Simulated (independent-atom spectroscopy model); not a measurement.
**X-ray reflectivity of HfO₂ / CaF₂ / Si₃N₄ / Co / MgO**

Calculated: specular X-ray reflectivity by Parratt recursion with Névot-Croce roughness and Henke factors; no beam divergence or background; θ is the grazing angle of incidence, not 2θ. Photon energy 8047.8 eV; layers from the top.

| layer | density (g/cm³) | thickness (nm) | roughness of its top (nm) |
| --- | --- | --- | --- |
| HfO₂ | 9.58 | 2.1 | 0.7 |
| CaF₂ | 2.88 | 13.8 | 0.7 |
| Si₃N₄ | 2.71 | 25.4 | 0.48 |
| Co | 8.27 | 9.97 | 0.1 |
| MgO | 3.58 | substrate | 0.42 |

(θ (°), log₁₀ R): (0.070, -0.01), (0.090, -0.02), (0.110, -0.02), (0.130, -0.03), (0.150, -0.03), (0.170, -0.04), (0.190, -0.05), (0.210, -0.06), (0.230, -0.09), (0.250, -0.25), (0.270, -0.15), (0.290, -0.32), (0.310, -0.70), (0.330, -0.25), (0.350, -0.44), (0.370, -1.19), (0.390, -0.49), (0.410, -0.50), (0.430, -1.06), (0.450, -1.52), (0.470, -0.85), (0.490, -0.91), (0.510, -1.50), (0.530, -2.30), (0.550, -1.56), (0.570, -1.47), (0.590, -1.55), (0.610, -1.68), (0.630, -2.07), (0.650, -2.34), (0.670, -1.71), (0.690, -1.52), (0.710, -1.74), (0.730, -2.72), (0.750, -2.32), (0.770, -1.74), (0.790, -1.72), (0.810, -2.13), (0.830, -3.43), (0.850, -2.36), (0.870, -2.05), (0.890, -2.16), (0.910, -2.56), (0.930, -2.88), (0.950, -2.72), (0.970, -2.61), (0.990, -2.53), (1.010, -2.49), (1.030, -2.68), (1.050, -3.36), (1.070, -3.17), (1.090, -2.59), (1.110, -2.48), (1.130, -2.77), (1.150, -4.08), (1.170, -3.23), (1.190, -2.70), (1.210, -2.68), (1.230, -3.08), (1.250, -4.83)

The reflectivity stays below one half from 0.35° on. Away from its ends the grid shows 11 minima deeper than 0.02 in log₁₀ R, and log₁₀ R is -4.8 at 1.25°.
